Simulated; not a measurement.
HfO₂:
```cif
data_Hf8O16
_chemical_formula_sum 'Hf8 O16'
_space_group_name_H-M_alt 'Pbca'
_space_group_IT_number 61
_space_group_name_Hall '-P 2ac 2ab'
_cell_length_a 5.04641
_cell_length_b 9.98273
_cell_length_c 5.21867
_cell_angle_alpha 90.000
_cell_angle_beta 90.000
_cell_angle_gamma 90.000
loop_
_atom_site_label
_atom_site_type_symbol
_atom_site_symmetry_multiplicity
_atom_site_Wyckoff_symbol
_atom_site_fract_x
_atom_site_fract_y
_atom_site_fract_z
_atom_site_occupancy
Hf1 Hf 8 c 0.25422 0.11530 0.03569 1
O1 O 8 c 0.49747 0.47678 0.23841 1
O2 O 8 c 0.12779 0.20965 0.37507 1
```

Relaxed with PBEsol.

Task: Give the optical modes at the zone centre with their infrared activity from DFPT, DFT-PBEsol with PAW potentials.

Result: Transverse frequencies, without the LO–TO term; a row sums one degenerate level.

```
ω (cm⁻¹)  degeneracy  IR ((D/Å)²/amu)     activity
--------  ----------  ---------------  -----------
80                 1             0.69           IR
88                 1             0.00  IR-inactive
109                1             0.00  IR-inactive
110                1             0.00  IR-inactive
124                1             0.00  IR-inactive
124                1             0.01           IR
129                1             0.00  IR-inactive
133                1             0.00  IR-inactive
134                1             0.00  IR-inactive
139                1             0.00  IR-inactive
147                1             0.00  IR-inactive
155                1             0.00  IR-inactive
167                1             0.00  IR-inactive
180                1             7.16           IR
184                1             0.22           IR
191                1             0.00  IR-inactive
196                1             5.92           IR
197                1             0.00  IR-inactive
213                1             0.00  IR-inactive
215                1             9.39           IR
236                1             4.34           IR
242                1             0.00  IR-inactive
250                1            91.33           IR
251                1             0.00  IR-inactive
252                1             0.00  IR-inactive
267                1            69.36           IR
303                1             0.00  IR-inactive
304                1             0.00  IR-inactive
305                1             0.00  IR-inactive
313                1             0.00  IR-inactive
321                1             0.00  IR-inactive
324                1             0.00  IR-inactive
334                1             3.49           IR
334                1             0.03           IR
345                1           120.47           IR
361                1             0.00  IR-inactive
364                1             0.00  IR-inactive
365                1            82.38           IR
368                1            91.65           IR
387                1             1.41           IR
398                1            17.89           IR
402                1            21.73           IR
414                1             0.00  IR-inactive
417                1             0.00  IR-inactive
424                1             0.00  IR-inactive
446                1             0.00  IR-inactive
452                1             0.00  IR-inactive
467                1            11.85           IR
483                1             0.00  IR-inactive
490                1             0.00  IR-inactive
503                1             0.00  IR-inactive
517                1            19.30           IR
556                1             0.00  IR-inactive
556                1             8.65           IR
557                1             0.00  IR-inactive
565                1             0.00  IR-inactive
567                1             0.00  IR-inactive
569                1             0.00  IR-inactive
601                1             8.23           IR
603                1             0.00  IR-inactive
607                1             0.00  IR-inactive
633                1             0.04           IR
644                1             0.00  IR-inactive
677                1             1.97           IR
677                1             0.00  IR-inactive
687                1             0.00  IR-inactive
714                1            17.96           IR
717                1             0.00  IR-inactive
768                1             0.00  IR-inactive
```

Task: How high does the top mode go among those that the LO–TO term moves?

Result: 648 cm⁻¹ for q along x, 768 cm⁻¹ for q along y, 705 cm⁻¹ for q along z.

The workflow started from a Materials Project entry (that database holds measured and hypothetical structures alike); the Crystallography Open Database files this formula in space group No. 61, but the cells were not matched. It is not the phase usual at ambient conditions (space group No. 14, 29). Symmetry was held in the PBEsol relaxation; whether a distortion lowers the energy is not shown. The run is not spin-polarised. Scalar-relativistic: spin–orbit coupling is off unless named, which matters more the heavier the elements.

Potentials: the earlier of the program's two PAW sets. The files were generated under PBE; for other functionals the program regenerates the frozen cores, and for LDA and PBEsol the local potential too.
